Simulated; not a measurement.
An input:

Input:
```yaml
crystal:
  lattice:
    - [5.33462053, 0.0, 0.0]
    - [0.0, 6.440818457, 0.0]
    - [0.0, 0.0, 4.0393813792]
  atoms:
    - { symbol: Te, position: [0.2196772127, 0.3670923069, 0.0] }
    - { symbol: Te, position: [0.7803227873, 0.6329076931, 0.0] }
    - { symbol: Te, position: [0.7196772127, 0.1329076931, 0.5] }
    - { symbol: Te, position: [0.2803227873, 0.8670923069, 0.5] }
    - { symbol: Ru, position: [0.0, 0.0, 0.0] }
    - { symbol: Ru, position: [0.5, 0.5, 0.5] }
kpoints:
  mp_grid: { grid: [5, 5, 7] }
hamiltonian:
  xc: r2scan
  pseudopotentials: { paw: { folder: ./paw }, kind: paw }
scf:
  occupations: { method: gaussian, width: 0.01 }
relax:
  f_tol: 0.01
  max_steps: 60
  cell: { stress_tol: 0.008 }
output: { eigenvalues: true }
```

Task: How many symmetry operations and irreducible k-points will the run report?

Result: 8 operations, 36 of 175 k-points.

Task: With a cutoff of 500 eV, how many plane waves at Γ?

Result: 3523.

It took very roughly 4 core-minutes on shared server cores.

Space group Pnnm. The workflow started from a Materials Project entry (that database holds measured and hypothetical structures alike); the Crystallography Open Database files this formula in space group No. 58, but the cells were not matched. Its standing as an ambient phase is unchecked. Symmetry was held in the r²SCAN relaxation; whether a distortion lowers the energy is not shown. No spin polarisation was allowed. Spin–orbit coupling is left out wherever it is not named.

Potentials: the earlier of the program's two PAW sets. The files were generated under PBE; for other functionals the program regenerates the frozen cores, and for LDA and PBEsol the local potential too.

The program is a plane-wave DFT code.
